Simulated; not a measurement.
Two inputs for GaP with Sn replacing P

Cell: a supercell of GaP (zinc blende type, F-43m) built from a COD entry, with all atoms left at the host's positions.

Space group F-43m (No. 216); a = 16.3515 Å.

```
site  Wyckoff  site symmetry       x       y       z
 Ga1      16e            .3m  0.4167  0.0833  0.4167
 Ga3      24g           2.mm  0.7500  0.0833  0.7500
 Ga5      48h            ..m  0.7500  0.9167  0.5833
Ga14       4d           -43m  0.7500  0.7500  0.7500
Ga18      16e            .3m  0.0833  0.5833  0.9167
  Sn       4a           -43m  0.5000  0.0000  0.5000
 P29      48h            ..m  0.6667  0.0000  0.6667
 P32      16e            .3m  0.8333  0.8333  0.6667
 P36      16e            .3m  0.1667  0.6667  0.8333
 P42      24f           2.mm  0.0000  0.6667  0.0000
```

One atom of each set is listed; the run and its k-mesh use a cell of 54 atoms with edges of 11.56, 11.56, 11.56 Å.

Reference run. Level of theory: DFT, PBE, plane waves and PAW, scalar-relativistic, 420 eV cutoff, Γ-centred 2×2×2 k-points, Fermi–Dirac smearing 0.01 eV, cell charge -1.

Problem. The input is changed as follows: `hamiltonian.hubbard`: not typed → {sites: [{species: Sn, l: p, u_eff: -5.0}]}; `scf.max_iter`: not typed → 50. What happens to V_zz (10²¹ V/m²) and η?

Solution. 

```csv
site,V_zz reference,η reference,V_zz changed,η changed
Ga1,-7.87,0.00,-7.83,0.00
Ga3,0.80,0.24,0.80,0.25
Ga5,0.41,0.85,0.41,0.86
Ga18,-0.099,0.00,-0.098,0.00
Sn,0.00,–,0.00,–
P29,-1.34,0.26,-1.34,0.25
P32,0.25,0.00,0.25,0.00
P36,0.32,0.00,0.32,0.00
P42,0.12,0.45,0.12,0.45
```

The largest change of V_zz is on Ga1, from -7.87 to -7.83. In per cent, |V_zz| changes by -1 to 0 on Ga, 0 on P (all sites that start above 0.5). Other sites without a gradient aren't listed. SCF iterations: 9 and 10. The changed input holds a negative U, so its numbers aren't properties of the crystal.

On the reference run: The defect repeats with the cell of 54 atoms, so it feels its images: sites between two images don't show the values beside a lone defect, and zeros or small values of η there can come from the images' arrangement. A uniform background compensates the cell's charge. Without spin–orbit coupling (the program notes it for Sn) the gradients can shift by some per cent, and by up to a factor of two, as the program warns. The neighbours have not yet relaxed around the defect (largest force 1.9 eV/Å), so a real crystal will differ.

Cost: of two timed runs behind this (inputs of 54 atoms), the shorter took 46 s of wall time and the longer 52 s, on 4 threads of Arm Neoverse V1. Launch command: `dft run input.yaml --threads 4 --pin off --max-ram 8192MiB --backend cpu --events-out ev --progress --plain --runs-dir out`. The machines were shared, and the program was a development build.
